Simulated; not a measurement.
# FrI (CsCl-type structure)

Computed with an electronic-structure code (plane waves, PAW, 600 eV cutoff): PBEsol, scalar-relativistic, no spin polarisation, Γ-centred 6×6×6 mesh, 0.05 eV Gaussian smearing. The datasets are the program's generated set soft_2.

```xyz
2
Lattice="4.7221 0.0000 0.0000 0.0000 4.7221 0.0000 0.0000 0.0000 4.7221" Properties=species:S:1:pos:R:3 pbc="T T T"
Fr    0.0000    0.0000    0.0000
I     2.3611    2.3611    2.3611
```

The cell came from substitution into a structure type; no database entry of this phase was matched, which doesn't show that none exists.

At this volume the pressure is -0.95 GPa; it isn't quite the equilibrium of this level of theory.

The cell has space group Pm-3m (read at 0.01 Å). In it the stress is -0.95, -0.95, -0.95, 0.00, 0.00, 0.00 GPa and the largest force component 0.000 eV/Å. Each change below starts from this cell, without further relaxation. Stress is in GPa, positive in compression, in the order xx, yy, zz, yz, xz, xy; energies are counted from the cell above.

Q: What stress follows from an engineering strain of 1 % in zz, atoms carried along?

A: -0.97, -0.97, -1.12, 0.00, 0.00, 0.00 GPa; the energy changes by 6.8 meV per cell. The gap on the mesh goes from 3.16 eV to 3.12 eV.
The change of the stress over the strain gives a clamped-atom stiffness of about 17.2 GPa for this component, a secant value that lies under the elastic constant in tension and over it in compression, by several per cent for each per cent of strain.
In a harmonic crystal the energy would rise by V(½Cε² − σ₀ε), with σ₀ the stress of the unstrained cell, = 6.8 meV, which matches.

1 move too small to change the energy by 0.15 meV is left out.

Kohn–Sham gaps of semilocal functionals lie under measured ones, often by a third or more. No spin–orbit coupling, a notable omission for heavy elements.

Timing: of two timed runs behind this (PBEsol single point; inputs of 2 atoms), the shorter needed 15 s of wall time and the longer 23 s, on 4 threads (processor not recorded). Launch command: `dft run input.yaml --threads 4 --pin off --max-ram 4096MiB --backend cpu --events-out ev --progress --plain --runs-dir out`. The program was a development build.
